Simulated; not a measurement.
# CoLi3Nb3O12Ti, first-principles data

CoLi3Nb3O12Ti:
```xyz
20
Lattice="5.1410 0.0000 0.0000 2.5357 2.1226 -8.5180 2.5524 4.9122 0.0000" Properties=species:S:1:pos:R:3 pbc="T T T"
Co     7.7006     5.5909    -3.3961
Li     5.0926     4.1027    -7.5418
Li     5.1252     3.7535    -1.2350
Li     2.5172     2.3819    -5.4183
Nb     2.5658     1.7581    -2.1129
Nb     7.6232     5.2667    -6.3589
Nb    10.2085     7.0180    -8.4666
O      4.2210     2.5229    -2.5951
O      9.3054     6.0419    -6.8681
O      6.6647     2.1534    -3.6644
O      6.6655     5.7048    -7.9274
O      3.4725     0.7586    -0.4674
O      3.4958     4.3372    -4.6854
O      1.9044     3.0651    -0.9553
O      4.4623     1.7080    -5.1946
O      5.8285     4.8537    -3.1137
O      3.1818     3.4377    -7.3373
O      0.9639     0.3928    -1.5665
O      6.1265     3.9522    -5.7821
Ti     5.1456     3.5704    -4.2746
```
The run is spin-polarised; directions of the spins, atom by atom: ↑ 0 0 0 0 0 0 0 0 0 0 0 0 0 0 0 0 0 0 0.

Space group P1 (No. 1); conventional cell a = 5.141 Å, b = 5.536 Å, c = 8.963 Å, α = 73.92°, β = 89.89°, γ = 62.54°.

Method: the unnamed program at the PBE level (PAW). Structure relaxed to zero pressure with the same functional. Other levels are named where they apply.

Cell and energy:

| Quantity | Value |
|---|---|
| Volume per atom | 10.76 Å³ |
| Density | 4.62 g/cm³ |
| Formation energy from the elements (no fitted shifts) | -2.42 eV/atom |

Electronic structure:

| Item | Result |
|---|---|
| Band gap | 0.52 eV (smallest direct gap 0.52 eV) |
| Valence-band maximum | off the standard path, at k = (0.083, 0.104, -0.104) in fractions of the reciprocal vectors |
| Conduction-band minimum | at Y (k = 0.000, 0.500, 0.000 in fractions of the reciprocal vectors) |

Magnetism:

| Item | Value |
|---|---|
| Magnetic order | ferromagnetic |
| Net moment | 0.15 μB per atom |

Charges:

| Item | Result |
|---|---|
| Bader charges | Co +1.30, Li +0.90, Nb +2.73 to +2.74, O -1.22 to -1.18, Ti +2.23 e |

The start of the workflow was typed in or built on a structure type; neither database checked (COD, Materials Project) lists it. Whether it is the stable phase at ambient conditions was not checked. The cell was relaxed with PBE; whether a distortion lowers the energy is not shown. Spin order of the final state: ferromagnetic, the only order run, not a proven ground state. No Hubbard U is applied. The references are the lowest solids computed at this level, not always the standard phases (solids in place of the gases). Scalar-relativistic: spin–orbit coupling is off unless named, which matters more the heavier the elements.

Potentials: the later of the program's two PAW sets.
